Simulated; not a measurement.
Values for one crystal, relaxed and computed with DFT-PBEsol with PAW potentials; other levels are named.

| Property | Value |
|---|---|
| Volume per atom | 10.64 Å³ |
| Electronic character | no gap, with almost no states at the Fermi level (zero-gap or semimetallic) |
| HSE06 gap on the PBEsol cell | 0.54 eV (a hybrid on a coarse mesh can open a false gap in a semimetal) |
| Formation energy from the elements (no fitted shifts) | 0.012 eV/atom |
| Pressure derivative B′ | 3.9 |
| Density of states at the Fermi level | 0.00 states/eV per atom (mean over ±0.08 eV) |
| Bulk modulus (Birch–Murnaghan fit) | 181 GPa |

Problem. Which of these materials gives this?
A) BRu, CsCl type
B) GaSb, P6_422 (Ga on 3c, Sb on 3d)
C) BP, P6_422 (B on 3c, P on 3d)
D) NbP, I4_1md (Nb on 4a, P on 4a)

Solution. C, BP, P6_422 (B on 3c, P on 3d)

The start of the workflow was typed in or built on a structure type; neither database checked (COD, Materials Project) lists it. It is not the phase usual at ambient conditions (space group No. 216). The PBEsol relaxation kept the symmetry of its start; of distortions, only those at the zone centre were tested. The references are the lowest solids computed at this level, not always the standard phases.

Potentials: the earlier of the program's two PAW sets. The files were generated under PBE; for other functionals the program regenerates the frozen cores, and for LDA and PBEsol the local potential too.
